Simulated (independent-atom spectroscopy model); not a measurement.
# X-ray reflectivity of Ag / NiO / Pt / GaAs

Model calculation of the specular X-ray reflectivity by Parratt recursion with Névot-Croce roughness and Henke factors; no beam divergence or background; θ is the grazing angle of incidence, not 2θ. Photon energy 8047.8 eV; layers from the top.

| layer | density (g/cm³) | thickness (nm) | roughness of its top (nm) |
| --- | --- | --- | --- |
| Ag | 9.37 | 3.9 | 0.17 |
| NiO | 5.93 | 9.8 | 0.64 |
| Pt | 18.65 | 2.01 | 0.67 |
| GaAs | 5.32 | substrate | 0.44 |

| θ (°) | log₁₀ R |
| --- | --- |
| 0.1 | -0.02 |
| 0.15 | -0.03 |
| 0.2 | -0.04 |
| 0.25 | -0.06 |
| 0.3 | -0.09 |
| 0.35 | -0.19 |
| 0.4 | -0.96 |
| 0.45 | -0.80 |
| 0.5 | -0.57 |
| 0.55 | -0.75 |
| 0.6 | -1.34 |
| 0.65 | -3.03 |
| 0.7 | -1.44 |
| 0.75 | -1.21 |
| 0.8 | -1.31 |
| 0.85 | -1.68 |
| 0.9 | -2.52 |
| 0.95 | -2.48 |
| 1 | -2.00 |
| 1.05 | -1.92 |
| 1.1 | -2.13 |
| 1.15 | -2.63 |
| 1.2 | -3.14 |
| 1.25 | -2.68 |
| 1.3 | -2.48 |
| 1.35 | -2.57 |
| 1.4 | -2.96 |
| 1.45 | -4.08 |
| 1.5 | -3.58 |
| 1.55 | -3.03 |
| 1.6 | -2.94 |
| 1.65 | -3.12 |
| 1.7 | -3.64 |
| 1.75 | -4.66 |
| 1.8 | -3.79 |
| 1.85 | -3.47 |
| 1.9 | -3.48 |
| 1.95 | -3.77 |
| 2 | -4.36 |
| 2.05 | -4.37 |
| 2.1 | -3.97 |
| 2.15 | -3.89 |
| 2.2 | -4.07 |
| 2.25 | -4.52 |
| 2.3 | -4.69 |
| 2.35 | -4.31 |
| 2.4 | -4.14 |
| 2.45 | -4.23 |
| 2.5 | -4.54 |
| 2.55 | -4.90 |
| 2.6 | -4.65 |
| 2.65 | -4.39 |
| 2.7 | -4.36 |
| 2.75 | -4.54 |
| 2.8 | -4.89 |
| 2.85 | -5.01 |
| 2.9 | -4.75 |
| 2.95 | -4.61 |
| 3 | -4.65 |
| 3.05 | -4.88 |

The reflectivity stays below one half from 0.4° on. Away from its ends the grid shows 10 minima deeper than 0.02 in log₁₀ R, and log₁₀ R is -4.9 at 3.05°.
